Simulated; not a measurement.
In the unnamed program at the LDA level (PAW), ZnO in the hexagonal phase (P6_3mc; Zn on 2a, Zn on 2b, O on 2a, O on 2b) relaxes to a = 3.180 Å, c = 10.340 Å. Zn on 2a has 4 nearest neighbours from 1.94 Å (tetrahedral); Zn on 2b has 4 nearest neighbours from 1.94 Å (tetrahedral); O on 2a has 4 nearest neighbours from 1.94 Å (tetrahedral); O on 2b has 4 nearest neighbours from 1.94 Å (tetrahedral). Against the elements it lies at -1.53 eV/atom, with no fitted shifts.

It is gapped at this level: 0.75 eV (smallest direct gap 0.75 eV). The valence maximum lies on the Γ–A line, 2 % of the way from Γ and the conduction minimum at Γ. Electrons at the band edge weigh 0.14 mₑ (isotropic).

An equation-of-state fit gives a bulk modulus of 161 GPa. The relaxed-ion elastic constants in GPa are C11 = 222, C12 = 142, C13 = 120, C33 = 246, C44 = 36.8. The elastic constants imply a Debye temperature near 398 K. Perturbation theory gives ε∞ = 5.21 (xx = yy), 5.23 (zz). Letting the ions move raises it to ε0 = 9.74 (xx = yy), 10.1 (zz). Born charges are Zn +2.10 to +2.11, O -2.11 to -2.10 e. The phonon dispersion is stable (no imaginary branch). Without the LO–TO term the highest mode at Γ lies at 69.6 meV.

The cell is a constructed one: a structure type filled with these elements. Its sites differ from those of the usual phase in this space group: another stacking or structure type. The LDA relaxation kept the symmetry of its start. The references are the lowest solids computed at this level, not always the standard phases (solids in place of the gases).

Potentials: the later of the program's two PAW sets.
